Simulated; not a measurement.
A starting guess for AgW:

```xyz
4
Lattice="4.5232 0.0000 0.0000 0.0000 2.9940 0.0000 0.0000 0.0000 4.6172" Properties=species:S:1:pos:R:3 pbc="T T T"
W      1.1308     0.0000     3.7492
W      3.3924     0.0000     0.8680
Ag     1.1308     1.4970     1.4452
Ag     3.3924     1.4970     3.1720
```

Question: What pressure and largest force component does plane-wave PAW r²SCAN find here?

Answer: 8.2 GPa and 1.67 eV/Å.

Question: Cell and atoms are relaxed under the start's symmetry. What changes?

Answer: The volume grows by 4.3 % and the energy changes by -293 meV/atom; space group Pmma. Structure at the end of this first relaxation, on a coarse k-mesh:
```xyz
4
Lattice="4.5934 0.0000 0.0000 0.0000 2.7260 0.0000 0.0000 0.0000 5.2104" Properties=species:S:1:pos:R:3 pbc="T T T"
W      1.1484     0.0000     4.5224
W      3.4451     0.0000     0.6880
Ag     1.1484     1.3630     1.8898
Ag     3.4451     1.3630     3.3206
```

The start of the workflow was typed in or built on a structure type; neither database checked (COD, Materials Project) lists it. Its standing as an ambient phase is unchecked. The cell was relaxed with r²SCAN under the symmetry of its start; whether a distortion lowers the energy is not shown. The run is not spin-polarised. Its formation energy is positive at this level, so the cell may be metastable or incomplete. Scalar-relativistic: spin–orbit coupling is off unless named, which matters more the heavier the elements.

Potentials: the later of the program's two PAW sets.
